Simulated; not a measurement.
hypothetical Pd (simple cubic)

```
CELL_PARAMETERS angstrom
      2.61426     0.00000     0.00000
      0.00000     2.61426     0.00000
      0.00000     0.00000     2.61426
ATOMIC_POSITIONS crystal
  Pd 0.00000 0.00000 0.00000
```

Calculation: PBE (plane waves to 420 eV, PAW, scalar-relativistic). Harmonic phonons by density-functional perturbation theory on a 18×18×18 k mesh, in cm⁻¹ and rounded to 5; i marks imaginary ones, q is in fractions of the reciprocal vectors of the cell shown, and the three acoustic modes at Γ are left out. Pd is run without spin polarisation. Pd was placed on the given prototype; in this space group it isn't among the measured cells at hand, so it is a hypothetical phase, unless it forms under other conditions; the measured ambient cells at hand have space group No. 225. Pd was relaxed with its symmetry unable to fall.

### Question
Does any mode at X = (0.5, 0.0, 0.0), M = (0.5, 0.5, 0.0), R = (0.5, 0.5, 0.5) come out imaginary?

### Answer
Unstable at this level: the lowest mode is 85i cm⁻¹ at M = (0.5, 0.5, 0.0).

### Question
List the wavenumbers at X = (0.5, 0.0, 0.0), M = (0.5, 0.5, 0.0), R = (0.5, 0.5, 0.5), with degeneracies.

### Answer
| q | wavenumbers (cm⁻¹) |
|---|---|
| X = (0.5, 0.0, 0.0) | 55i (×2), 200 |
| M = (0.5, 0.5, 0.0) | 85i, 185 (×2) |
| R = (0.5, 0.5, 0.5) | 170 (×3) |
